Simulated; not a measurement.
MoN (NiAs type, P6_3/mmc), a = b = 2.8313 Å, c = 5.6358 Å, α = β = 90.00°, γ = 120.00°.

Relaxed with plane-wave PAW PBEsol. Indices refer to the conventional cell of P6_3/mmc, a = 2.8313 Å, b = 2.8313 Å, c = 5.6358 Å, α = 90.00°, β = 90.00°, γ = 120.00°.

Question: Simulate the powder diffraction pattern (Fe Kα, λ = 1.93735 Å; lines above 1 %) up to 2θ = 90°.

Answer: Simulated powder pattern, Fe Kα, λ = 1.93735 Å (kinematic, ideal powder, no thermal factors, no anomalous dispersion; the 30 strongest lines at most, above 1 %, up to 2θ = 90°):

```csv
2θ (°),d (Å),I/Imax (%),hkl
40.21,2.818,40,(0002)
46.54,2.452,95,(1 0 -1 0)
51.04,2.248,2.2,(1 0 -1 1)
63.16,1.850,100,(1 0 -1 2)
86.36,1.416,24,(1 1 -2 0)
86.87,1.409,8.0,(0004)
```

The first step of the workflow began from a Materials Project structure, measured or hypothetical; the Crystallography Open Database copy checked does not list it. COD files the formula under space group No. 186. Its standing as an ambient phase is unchecked. The PBEsol relaxation kept the symmetry of its start; whether a distortion lowers the energy is not shown. The run is not spin-polarised.

Potentials: the earlier of the program's two PAW sets. The files were generated under PBE; for other functionals the program regenerates the frozen cores, and for LDA and PBEsol the local potential too.
